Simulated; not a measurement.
Ba3CaTa2O9 in space group P-3m1 (No. 164; Pearson symbol hP15) at seven volumes, LDA in a plane-wave PAW code, shape and atoms relaxed at each. One row is withheld.

```
V (Å³/atom)  P (GPa)  gap on the k-mesh (eV)
-----------  -------  ----------------------
12.786         18.01                    3.37
13.208         10.92                    3.35
13.629          4.97                    3.33
14.051          0.00                    3.30
14.472         -4.11                    3.29
14.894         -7.42                    3.28
15.315             ?                       ?
```

Q: Fit the shown pressures and predict the withheld one.

A: P = (3/2)B₀(x^(7/2) − x^(5/2))[1 + (3/4)(B′ − 4)(x − 1)] with x = (V₀/V)^(2/3). Least squares on the six rows gives V₀ = 14.053 Å³/atom, B₀ = 149 GPa, B′ = 5.20. At V = 15.315, x = 0.9443 and P = -10.25 GPa. The run itself gave -9.92 GPa.

Q: Do the same for the gap.

A: A parabola in y = ln(V/V₀) gives E_g = 3.31 + (-0.6)y + (1)y² eV; at y = 0.0860 that is 3.27 eV. The run gave 3.28 eV.

The first step of the workflow began from a Materials Project structure, measured or hypothetical; the Crystallography Open Database copy checked does not list it. Whether it is the stable phase at ambient conditions was not checked. Symmetry was held in the LDA relaxation; of distortions, only those at the zone centre were tested, and one mode there is imaginary (32i cm⁻¹) at the zero-pressure volume, so the symmetric structure is a saddle point in LDA. No spin polarisation was allowed. Scalar-relativistic: spin–orbit coupling is off unless named, which matters more the heavier the elements.

Potentials: the later of the program's two PAW sets.
